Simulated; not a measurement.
A starting guess for ScPdN2:

```xyz
4
Lattice="1.5870 0.9162 6.6742 -1.5870 0.9162 6.6742 0.0000 -1.8325 6.6742" Properties=species:S:1:pos:R:3 pbc="T T T"
Sc     0.0000     0.0000    10.0113
Pd     0.0000     0.0000     0.0000
N      0.0000     0.0000    17.7752
N      0.0000     0.0000     2.2474
```

Q: What pressure and largest force component does the unnamed program at the PBE level (PAW) find here?

A: -6.6 GPa and 2.54 eV/Å.

Q: Cell and atoms are relaxed under the start's symmetry. What changes?

A: The volume shrinks by 4.6 % and the energy changes by -320 meV/atom; space group R-3m. Structure at the end of this first relaxation, on a coarse k-mesh:
```xyz
4
Lattice="1.6426 0.9484 5.9408 -1.6426 0.9484 5.9408 0.0000 -1.8967 5.9408" Properties=species:S:1:pos:R:3 pbc="T T T"
Sc     0.0000     0.0000     8.9113
Pd     0.0000     0.0000     0.0000
N      0.0000     0.0000    15.9252
N      0.0000     0.0000     1.8973
```

The start of the workflow was typed in or built on a structure type; neither database checked (COD, Materials Project) lists it. Its standing as an ambient phase is unchecked. Symmetry was held in the PBE relaxation; whether a distortion lowers the energy is not shown. No spin polarisation was allowed.

Potentials: the later of the program's two PAW sets.
